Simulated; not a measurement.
# LaGa3Ni: settings compared

Input:

```yaml
crystal:
  lattice:
    - [0.0, 4.221565, 0.0]
    - [4.221565, 0.0, 0.0]
    - [2.110782, 2.110782, -5.148324]
  atoms:
    - { symbol: La, position: [0.1336, 0.1336, 0.7328] }
    - { symbol: Ni, position: [0.5204, 0.5204, 0.9592] }
    - { symbol: Ga, position: [0.8827, 0.3827, 0.2346] }
    - { symbol: Ga, position: [0.3827, 0.8827, 0.2346] }
    - { symbol: Ga, position: [0.7515, 0.7515, 0.497] }
  symmetry: { tolerance: 0.0003 }
kpoints:
  mp_grid: { grid: [5, 5, 5], shift: [0, 0, 0] }
magnetization:
  spin_polarized: false
scf:
  occupations: { method: cold, width: 0.0748 }
hamiltonian:
  pseudopotentials: { kind: paw }
  xc: r2scan
basis:
  ecutwfc: 500
output:
  forces: true
  stress: true
  eigenvalues: true
relax:
  max_steps: 40
  cell: {}
```

The command:

```bash
dft run input.yaml --threads 1 --pin off --max-ram 2560MiB --backend cpu --events-out ev --progress --plain --runs-dir out
```

Origin of the cell: a known structure type with other elements, at an estimated volume, so it need not be a known compound.

Output of this run (shortened):

```
Pseudopotentials: kind: paw
Pseudopotential: La, paw, valence charge 11, recommended cutoff 500 eV (meta_gga), La.paw
Pseudopotential: Ni, paw, valence charge 18, recommended cutoff 500 eV (meta_gga), Ni.paw
Pseudopotential: Ga, paw, valence charge 13, recommended cutoff 500 eV (meta_gga), Ga.paw
Functional definition: r2SCAN
  exchange = r2scan_x(k0 = k0, k1 = k1, a1 = a1)
  correlation = r2scan_c
Crystal: 5 atoms, lattice volume = 91.751 Å³
Basis set: ecut = 500 eV, 2355 PW (Γ), exchange–correlation on 128×128×180 points (64 copies of the dense FFT grid, shifted against one another)
Bands: 41, of which v1, the nominal top of the filled ones, is band 34 counted from 1 (33 counted from 0)
Symmetry: 8 space group operations
[… 11 lines left out …]
Initial density: superposition of atomic densities (neutral atoms: chi_scale 0, normalization atom), corrected by the library's trained network
Functional: x = r2scan, c = r2scan; τ floored in thin density (d = 2e-4 eV/Å³)
SCF iter   1: F=—  HF=-23483.637374 eV  Δρ=3.14e-2  dr2=9.17e-1  dr2_τ=6.19e-2
SCF iter   2: F=—  HF=-23484.003978 eV  S|Δr|=    0.00e0  Δρ=8.13e-2  dr2=4.70e0  dr2_τ=2.17e-2  defer=45  recentre
SCF iter   3: F=—  HF=-23483.711110 eV  S|Δr|=    0.00e0  Δρ=1.62e-2  dr2=2.76e-1  dr2_τ=8.48e-4  defer=44
SCF iter   4: F=—  HF=-23483.683446 eV  S|Δr|=    0.00e0  Δρ=2.48e-3  dr2=9.46e-3  dr2_τ=1.39e-4  defer=40
SCF iter   5: F=—  HF=-23483.682064 eV  S|Δr|=    0.00e0  Δρ=1.66e-3  dr2=2.94e-3  dr2_τ=2.62e-5  defer=40
SCF iter   6: F=—  HF=-23483.682059 eV  S|Δr|=    0.00e0  Δρ=1.28e-3  dr2=1.14e-3  dr2_τ=1.00e-5  defer=40
SCF iter   7: F=—  HF=-23483.682024 eV  S|Δr|=    0.00e0  Δρ=6.14e-4  dr2=3.03e-4  dr2_τ=8.07e-7  defer=39
SCF iter   8: F=—  HF=-23483.682014 eV  S|Δr|=    0.00e0  Δρ=1.18e-4  dr2=1.25e-5  dr2_τ=5.81e-8  defer=39
SCF iter   9: F=—  HF=-23483.682012 eV  S|Δr|=    0.00e0  Δρ=2.57e-5  dr2=6.17e-7  dr2_τ=4.83e-9  defer=39
SCF iter  10: F=—  HF=-23483.682012 eV  S|Δr|=    0.00e0  Δρ=1.31e-5  dr2=2.09e-7  dr2_τ=1.57e-9  defer=39
SCF iter  11: F=-23483.682012 eV  HF=-23483.682012 eV  S|Δr|=    0.00e0  Δρ=2.81e-6  dr2=1.27e-8  dr2_τ=1.33e-10
relax step   1: F+E_penalty+E_count = -23483.682012 eV  Δ(F+E_penalty+E_count) = +0.000e0 eV  max|allowed force component| = 1.401e0 eV/Å  Δτ_max = 0.0000 Å  P = +1.519 GPa  Ω = 91.751 Å³  (1 […]
relax step   2: F+E_penalty+E_count = -23483.947799 eV  Δ(F+E_penalty+E_count) = -2.658e-1 eV  max|allowed force component| = 7.030e-1 eV/Å  Δτ_max = 0.0812 Å  P = +0.120 GPa  Ω = 92.973 Å³ […]
relax step   3: F+E_penalty+E_count = -23484.086929 eV  Δ(F+E_penalty+E_count) = -1.391e-1 eV  max|allowed force component| = 1.178e-1 eV/Å  Δτ_max = 0.1129 Å  P = +0.489 GPa  Ω = 93.080 Å³ […]
relax step   4: F+E_penalty+E_count = -23484.098057 eV  Δ(F+E_penalty+E_count) = -1.113e-2 eV  max|allowed force component| = 4.918e-2 eV/Å  Δτ_max = 0.0396 Å  P = -0.346 GPa  Ω = 94.138 Å³ […]
relax step   5: F+E_penalty+E_count = -23484.099155 eV  Δ(F+E_penalty+E_count) = -1.098e-3 eV  max|allowed force component| = 1.055e-2 eV/Å  Δτ_max = 0.0095 Å  P = +0.054 GPa  Ω = 93.704 Å³ […]
relax step   6: F+E_penalty+E_count = -23484.099145 eV  Δ(F+E_penalty+E_count) = +1.051e-5 eV  max|allowed force component| = 1.057e-3 eV/Å  Δτ_max = 0.0013 Å  P = -0.010 GPa  Ω = 93.757 Å³ […]
relax step   7: F+E_penalty+E_count = -23484.100408 eV  Δ(F+E_penalty+E_count) = -1.263e-3 eV  max|allowed force component| = 1.110e-3 eV/Å  Δτ_max = 0.0000 Å  P = -0.004 GPa  Ω = 93.757 Å³  stress off target by 2.76e-2 GPa […]
SCF 7 converged in 9 iterations: F = -23484.100408 eV  dr2 = 5.70e-12
basis re-selected at this cell: Δ(F+E_penalty+E_count) = -1.263e-3 eV, ΔP = +0.006 GPa vs the last step (what re-selecting the basis moved, of the pressure what is left beyond the Pulay corre […]
SCF converged after 9 iterations
Stability not checked: this state was not tested for a lower state beside it, because cold or Methfessel-Paxton smearing, or corrected tetrahedra, fill the levels in a way that the test cannot read (fill_not_monotonic; […]
Free energy (F): -23484.100408 eV
Harris-Foulkes:  -23484.100408 eV  (|F-HF|=1.46e-11)
Internal energy: -23484.101375 eV  (E = F + TS)
E sigma→0 (E₀):  -23484.100730 eV
Entropy (-TS):   0.000967 eV (0.193 meV/atom)
Fermi energy:    12.091283 eV
--- Per-component energies (eV) ---
  E_band       = -462.337762
  E_kinetic    = 823.717372
  E_local      = -10694.726501  (includes V_loc(G=0)·N_el)
  E_nonlocal   = 2008.808022
  E_hartree    = 4860.825589
  E_xc         = -400.988344
  E_vxc        = -460.811719  (∫ρ·V_xc dr)
  E_paw        = -13087.195594  (= ΣΔE_a)
  E_vpaw       = -1888.042168  (= ΣTr[D̂ρ^β])
  E_aug_tail   = 0.000104  (compensation charges beyond the density's cutoff)
  E_vtau       = 27.065890  (kinetic-family band-sum trace: ∫τ·v_τ [+ j·A + Jᵃ·Aᵃ] dr)
  E_ewald      = -6992.351259
  E_core_change = -2.190766  (= ΣΔE_core)
  E_smearing   = 0.000967  (= −TS)
  Σ components = -23484.100408   (vs F -23484.100408, Δ=0.00e0)
--- Forces (eV/Å), atoms counted from 1 ---
  atom   1  La    -0.000000    -0.000000    -0.000101
  atom   2  Ni    -0.000000    -0.000000    -0.001110
  atom   3  Ga     0.000000     0.000000     0.000786
  atom   4  Ga     0.000000     0.000000     0.000786
  atom   5  Ga    -0.000000    -0.000000    -0.000362
  max |Σ_I F_I| component: 8.41e-7 eV/Å
--- Stress (GPa, compression-positive) ---
        0.008085      -0.000000      -0.000000
       -0.000000       0.008085      -0.000000
       -0.000000      -0.000000      -0.027564
  P = ⅓ Tr σ = -0.0038 GPa (-0.038 kbar)
--- Relaxed structure (6 steps of the walk, 6 accepted, 1 SCFs on fresh bases) ---
  F+E_penalty+E_count = -23484.100408 eV   max|allowed force component| = 1.110e-3 eV/Å   (the final SCF, on the basis selected at the relaxed cell)
  cell:  # Å, volume = 93.7575 Å³
    - [-5.085e-15, 4.318219, -2.096e-7]
    - [4.318219, -5.085e-15, -2.096e-7]
    - [2.159109, 2.159109, -5.028014]
  atoms:
    - { symbol: La, position: [0.143880, 0.143880, 0.712240] }
    - { symbol: Ni, position: [0.500055, 0.500055, 0.999891] }
    - { symbol: Ga, position: [0.896770, 0.396770, 0.206459] }
    - { symbol: Ga, position: [0.396770, 0.896770, 0.206459] }
    - { symbol: Ga, position: [0.733424, 0.733424, 0.533151] }
```

The same input was run again with these changes:

1. `hamiltonian.dispersion` default → d4; `scf.occupations.method` cold → methfessel_paxton; `scf.occupations.width` 0.0748 → 0.05
2. `hamiltonian.xc` r2scan → pbe
3. `scf.n_extra_bands` default → 4; `hamiltonian.hubbard` default → { sites: [{ species: La, l: f, u_eff: 8.0 }], double_counting: amf }
4. `scf.convergence.dr2_threshold` default → 0.0; `scf.max_iter` default → 60

```
 run            end  SCF iterations  volume (Å³/atom)  max force component (eV/Å)  moment (μB)  ΔE(σ→0) (meV/atom)
base      converged              62             18.75                       0.001            –                   0
   1      converged              67             18.52                       0.002            –                   –
   2      converged              43             19.20                       0.009            –                   –
   3      converged              63             18.75                       0.001            –                   –
   4  input refused               0                 –                           –            –                   –
```

Energies are compared only where functional, datasets, charge and starting cell are the same.

Caveats of the base run: no spin polarisation, so a magnetic state may lie lower; no spin-orbit coupling, though heavy elements are present; the k mesh is coarse if the cell is a metal; the relaxation held the start's symmetry, so the end may be a saddle point.

The base run took 85 s on 1 thread of Intel(R) Xeon(R) 6975P-C (Granite Rapids) (shared host), peak memory 0.63 GiB, from the program's own first density.
